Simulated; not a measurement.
Formation energies at 0 K from PBEsol (plane waves, PAW), against the elements in the same set-up, with no fitted corrections:

```json
[
 {"phase": "Cu6Sn5, C2/c (Pearson symbol mS44)", "ΔH_f (eV/atom)": "-0.042"},
 {"phase": "CuSn, NiAs type", "ΔH_f (eV/atom)": "-0.050"}
]
```

Question: Is Cu3Sn, P6_3/mmc (Cu on 6h, Sn on 2c) stable against these phases and the elements? Estimate its formation energy too.

Answer: Its ΔH_f is -0.015 eV/atom. The lowest competing mixture is 0.50 CuSn + 0.50 Cu (fractions of atoms) at -0.025 eV/atom, so it lies 11 meV/atom above it and would decompose. The full set behind this holds at least three quarters of the ordered compounds of these elements in the selection from the Crystallography Open Database that was checked; others could change the result.

Standing as an ambient phase not checked: Cu3Sn, P6_3/mmc (Cu on 6h, Sn on 2c); Cu6Sn5, C2/c (Pearson symbol mS44); CuSn, NiAs type. All cells were relaxed under the symmetry of their starts (and spin orders); stability against distortions was not tested throughout. Rows with no word on spin ran without spin polarisation. Spin–orbit coupling is left out wherever it is not named.

Potentials: the later of the program's two PAW sets.

Formation energies count from the lowest solids of the elements computed at the same level, not from gases.
